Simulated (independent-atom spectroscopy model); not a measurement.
**Electron backscattering and penetration of P₂Ir**

Material: P₂Ir, density 9.202 g/cm³ (from a DFT-relaxed cell). Monte Carlo simulation with 6000 electron tracks, free-atom Dirac elastic cross sections and the Joy-Luo stopping power; no straggling, secondaries or channelling.

Beam tilt 0° from the normal.

```tsv
beam (keV)	backscatter coefficient	mean exit energy / beam energy	depth holding 99 % of tracks (nm)	median deposition depth (nm)	radius holding 90 % of exits (nm)
3	0.38	0.72	64	18	28
15	0.40	0.74	680	200	350
20	0.41	0.74	1100	310	560
```

Run: 1.0 s of CPU time on 1 thread of Intel(R) Xeon(R) Processor @ 2.60GHz (shared host), peak memory 0.87 GiB.
